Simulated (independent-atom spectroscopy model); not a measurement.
## Simulated characterisation of Al₂InN₃

Density 4.917 g/cm³ (from a DFT-relaxed cell); formula mass 211 g/mol; mass fractions Al 25.6 %, In 54.5 %, N 19.9 %.

**Photoelectron survey.** Peak areas are calculated for a homogeneous solid (computed cross sections, dipole angular factors, TPP-2M paths, tabulated binding energies of the elements, no chemical shifts). The TPP-2M gap parameter is set to 0, which shortens the paths if the solid is an insulator. At this photon energy non-dipole terms are ignored and TPP-2M is extrapolated. Listed are full shells bound by more than 14 eV, with kinetic energy above 150 eV and area above 1 % of the strongest (a doublet is listed only if both partners pass the cuts on binding and kinetic energy, and then whole if its stronger partner passes 1 %); Auger lines and the 2s levels of N, O and F are left out, and shallow levels are bands in real solids.

Conditions: photon energy 2984.3 eV, 54.7° between source and analyser.

```csv
binding energy (eV),assignment,relative intensity
16.9,In 4d5/2,6.4
17.7,In 4d3/2,4.5
72.6,Al 2p,3.6
73.5,In 4p,21.1
117.8,Al 2s,9.7
122.9,In 4s,7.5
401.6,N 1s,23.3
443.9,In 3d5/2,49.3
451.4,In 3d3/2,34.6
665.3,In 3p3/2,67.1
703.2,In 3p1/2,35.0
827.2,In 3s,28.5
1559.0,Al 1s,100.0
```

**Photon attenuation.** Computed as the mass-weighted sum of elemental attenuation coefficients from the Elam tables.

```
hν (keV)  μ/ρ (cm²/g)  half-value layer (mm)  photo (%)  coherent (%)  incoherent (%)
    2.01         1515               0.000931       99.7           0.3             0.0
       5        498.9                0.00283       99.4           0.6             0.0
   17.48        17.47                 0.0807       94.4           5.0             0.6
      30        21.86                 0.0645       97.6           1.9             0.6
      50        5.747                  0.245       94.4           3.3             2.3
   140.5       0.4371                   3.23       65.8           7.1            27.1
     150       0.3823                   3.69       62.2           7.2            30.6
     300       0.1359                   10.4       24.2           5.5            70.2
     474      0.09329                   15.1       10.4           3.3            86.3
     762      0.07001                   20.1        4.4           1.7            93.8
```
